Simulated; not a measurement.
A run. Input:

Input:
```yaml
crystal:
  lattice:
    - [3.7684308509, 0.0, 0.0]
    - [-1.8842154255, 3.2635568493, 0.0]
    - [0.0, 0.0, 46.0]
  periodic: [true, true, false]
  atoms:
    - { symbol: P, position: [0.3333333333, 0.6666666667, 0.3910080477] }
    - { symbol: Ge, position: [0.6666666667, 0.3333333333, 0.4132936866] }
    - { symbol: P, position: [0.6666666667, 0.3333333333, 0.4634338072] }
    - { symbol: Y, position: [0.0, 0.0, 0.5] }
    - { symbol: P, position: [0.3333333333, 0.6666666667, 0.5365661928] }
    - { symbol: Ge, position: [0.3333333333, 0.6666666667, 0.5867063134] }
    - { symbol: P, position: [0.6666666667, 0.3333333333, 0.6089919523] }
kpoints:
  mp_grid: { grid: [18, 18, 1] }
hamiltonian:
  xc: pbe
  pseudopotentials: { kind: paw }
scf:
  occupations: { method: fermi_dirac, width: 0.1 }
phonons:
  method: dfpt
  response_accuracy: low
  eigenvectors: true
  rigid_motions: translations
```

Output (shortened):

```
zone centre: on kpoints.mp_grid the ground state, and the responses unless they are solved on pairs of k-points, stand on 91 of the mesh's 324 k-points, …
Pseudopotentials: kind: paw
Pseudopotential: P, paw, valence charge 5
Pseudopotential: Ge, paw, valence charge 14
Pseudopotential: Y, paw, valence charge 11
Functional definition: PBE
Crystal: 7 atoms, lattice volume = 565.730 Å³
Basis set: ecut = 420 eV, 11109 PW (Γ), exchange–correlation on 54×54×640 points (8 copies of the dense FFT grid, shifted against one another)
Bands: 37, of which v1, the nominal top of the filled ones, is band 30 counted from 1 (29 counted from 0)
Symmetry: 12 space group operations
k-points: 91 of 324 (irreducible under 2 space group operations, time reversal used)
Initial wavefunctions: pseudopotential atomic-orbital guess
Eigensolver: davidson
Functional: x = pbe(κ = 0.804, μ = 0.2195149727645171), c = pbe(β = 0.06672455060314922)
SCF iter   1: F=—  HF=-15463.045390 eV  |F-HF|=—  |Δ(HF+E_count)|=         —  Δρ=1.42e-3  dr2=5.01e-2  ethr=1.77e-3  ⟨swp⟩=13.1  Hψ=22217  notcnv=0
all-band conjugate gradients solve this SCF's bands
preconditioner: auto → LDOS
SCF iter   2: F=—  HF=-15463.056780 eV  |F-HF|=—  |Δ(HF+E_count)|=   1.14e-2  Δρ=1.62e-3  dr2=1.48e-1  ethr=8.50e-5  ⟨swp⟩=3.1  Hψ=8270  notcnv=0  defer=28
SCF iter   3: F=—  HF=-15463.041177 eV  |F-HF|=—  |Δ(HF+E_count)|=   1.56e-2  Δρ=4.11e-4  dr2=9.32e-3  ethr=8.50e-5  ⟨swp⟩=2.3  Hψ=5000  notcnv=0  defer=28
SCF iter   4: F=—  HF=-15463.039947 eV  |F-HF|=—  |Δ(HF+E_count)|=   1.23e-3  Δρ=1.01e-4  dr2=2.24e-4  ethr=1.58e-5  ⟨swp⟩=2.6  Hψ=4681  notcnv=0  defer=28
SCF iter   5: F=—  HF=-15463.039954 eV  |F-HF|=—  |Δ(HF+E_count)|=   7.36e-6  Δρ=3.78e-5  dr2=1.39e-5  ethr=3.79e-7  ⟨swp⟩=3.2  Hψ=6941  notcnv=0  defer=28
SCF iter   6: F=—  HF=-15463.039952 eV  |F-HF|=—  |Δ(HF+E_count)|=   2.41e-6  Δρ=1.56e-5  dr2=3.17e-6  ethr=2.36e-8  ⟨swp⟩=2.9  Hψ=6907  notcnv=0  defer=28
SCF iter   7: F=—  HF=-15463.040009 eV  |F-HF|=—  |Δ(HF+E_count)|=   5.67e-5  Δρ=4.38e-6  dr2=1.74e-7  ethr=5.37e-9  ⟨swp⟩=2.7  Hψ=6602  notcnv=0  defer=11
SCF iter   8: F=—  HF=-15463.040009 eV  |F-HF|=—  |Δ(HF+E_count)|=   6.92e-8  Δρ=1.25e-6  dr2=1.61e-8  ethr=2.94e-10  ⟨swp⟩=3.9  Hψ=7988  notcnv=0  defer=11
SCF iter  11: F=-15463.040009 eV  HF=-15463.040009 eV  |F-HF|=1.82e-12  |Δ(HF+E_count)|=  4.89e-10  Δρ=1.68e-8  dr2=1.44e-12  ethr=1.00e-12  ⟨swp⟩=14.2  Hψ=22971  notcnv=0
SCF 1 converged in 11 iterations: F = -15463.040009 eV  dr2 = 1.44e-12
DFPT response loops at Γ: preconditioner auto → none (partly filled bands, converged f_vac=0.698); β = 0.50; Broyden in place of MSR1
SCF converged after 11 iterations
Free energy (F): -15463.040009 eV
Harris-Foulkes:  -15463.040009 eV  (|F-HF|=1.82e-12)
Internal energy: -15462.987271 eV  (E = F + TS)
E sigma→0 (E₀):  -15463.013640 eV
Entropy (-TS):   -0.052738 eV (-7.534 meV/atom)
Fermi energy:    -5.456273 eV
--- Per-component energies (eV) ---
  E_band       = -1178.818610
  E_kinetic    = 804.366894
  E_local      = -196374.222259  (includes V_loc(G=0)·N_el)
  E_nonlocal   = 1024.224284
  E_hartree    = 97323.204637
  E_xc         = -567.793232
  E_vxc        = -567.806145  (∫ρ·V_xc dr)
  E_paw        = -9144.170934  (= ΣΔE_a)
  E_vpaw       = -711.791344  (= ΣTr[D̂ρ^β])
  E_aug_tail   = 0.000610  (compensation charges beyond the density's cutoff)
  E_ewald      = 91471.402730
  E_smearing   = -0.052738  (= −TS)
  E_closure    = 0.000000  (closes the sum)
  Σ components = -15463.040009   (vs F -15463.040009, Δ=0.00e0)
  [band-id]    e_kinetic+e_local+e_nonlocal+2·e_hartree+e_vxc+e_vpaw+e_augmentation_tail = -1178.818686   (vs E_band -1178.818610, Δ=-7.70e-5)
--- Band table (eV; the first three rows and the last of 91) ---
  k-point 0: bands = ["-46.9368", "-30.1453", "-30.1453", "-30.1331", "-30.1331", "-30.1331", "-30.1331", "-30.1094", "-30.1094", "-30.1094", "-30.1094", "-27.0359", "-26.9187", "-26.9187", "-18.1668", "-18.1420", "-15.7336", "-15.0711", "-11.3657", "-10.4616", "-7.6691", "-6.6688", "-6.6688", "-6.5660", "-6.5660", "-6.3557", "-6.0413", "-6.0413", "-4.6538", "-4.4317", "-4.4317", "-4.3277", "-3.4134", "-2.5632", "-2.5632", "-2.0220", "-2.0220"]
  k-point 1: bands = ["-46.9359", "-30.1451", "-30.1451", "-30.1333", "-30.1333", "-30.1329", "-30.1329", "-30.1094", "-30.1094", "-30.1093", "-30.1093", "-27.0333", "-26.9301", "-26.9211", "-18.1309", "-18.1066", "-15.7030", "-15.0622", "-11.3501", "-10.4798", "-7.6794", "-6.9903", "-6.8917", "-6.7255", "-6.6377", "-6.4267", "-6.0659", "-6.0429", "-4.6846", "-4.4919", "-4.4114", "-4.0106", "-3.2651", "-2.6162", "-2.4871", "-2.1053", "-1.9848"]
  k-point 2: bands = ["-46.9336", "-30.1446", "-30.1446", "-30.1337", "-30.1337", "-30.1323", "-30.1323", "-30.1097", "-30.1097", "-30.1090", "-30.1090", "-27.0259", "-26.9626", "-26.9280", "-18.0239", "-18.0009", "-15.6144", "-15.0366", "-11.3153", "-10.5469", "-7.8992", "-7.6539", "-7.3247", "-6.8865", "-6.8266", "-6.6017", "-6.1118", "-6.0375", "-5.2199", "-4.6482", "-4.1187", "-3.5120", "-3.0515", "-2.6626", "-2.2855", "-2.1074", "-1.7902"]
  k-point 90: bands = ["-46.9094", "-30.1401", "-30.1401", "-30.1361", "-30.1361", "-30.1286", "-30.1286", "-30.1105", "-30.1105", "-30.1062", "-30.1062", "-27.2133", "-27.0667", "-26.9482", "-16.2420", "-16.2326", "-14.9067", "-14.8598", "-12.7829", "-12.7441", "-9.5044", "-9.4422", "-8.8755", "-8.7686", "-8.1795", "-7.6866", "-6.8582", "-6.6809", "-6.4793", "-6.2645", "-3.7093", "-3.2389", "-2.2111", "-1.8291", "-1.5769", "-1.5641", "-1.1843"]
  band table: 37 of 37 bands, residual norms ≤ 1.0e-3 eV
--- Phonons (Γ-DFPT): 8 representative perturbations + reference, on 91 of 324 k-points (Σ response iterations 29) ---
  k mesh reduced under 2 symmetry operations, with k and −k counted as one. Each operation leaves every solved perturbation unchanged …
  ASR residual: 1.054e-3 → 0.000e0 eV/Å²; symmetrization residual: 5.088e-4 eV/Å²
  ASR residual per site (eV/Å²): 4.01e-5 5.90e-4 1.05e-3 9.30e-4 1.05e-3 5.90e-4 4.01e-5
  Γ frequencies (cm⁻¹): 0.00 0.00 0.00 38.06 38.06 60.67 60.67 104.13 149.15 159.70 159.70 225.97 225.97 317.88 321.13 325.94 325.94 326.00 326.00 382.28 409.86
  non-analytic LO–TO correction: not included (Born effective charges unavailable; polar crystals: no LO–TO splitting at Γ)
```

Cost: roughly 30 core-minutes on shared cores.

Space group P-3m1 (MA2Z4 (octahedral core, outer Z over the far inner Z)-type). The layer was typed in or built on a layer type; whether it exists free-standing was not checked. The PBE relaxation kept the symmetry of its start; all optical modes at Γ are real, so no small shift of the atoms within this cell lowers the energy at this level, while distortions that need a larger cell were not tested. The run is not spin-polarised. As this level gives no gap, phonon frequencies hold no LO–TO term and depend on the k-mesh and smearing (Fermi–Dirac, 0.1 eV here). Spin–orbit coupling is left out wherever it is not named.

Potentials: the later of the program's two PAW sets.

The program is a plane-wave DFT code.
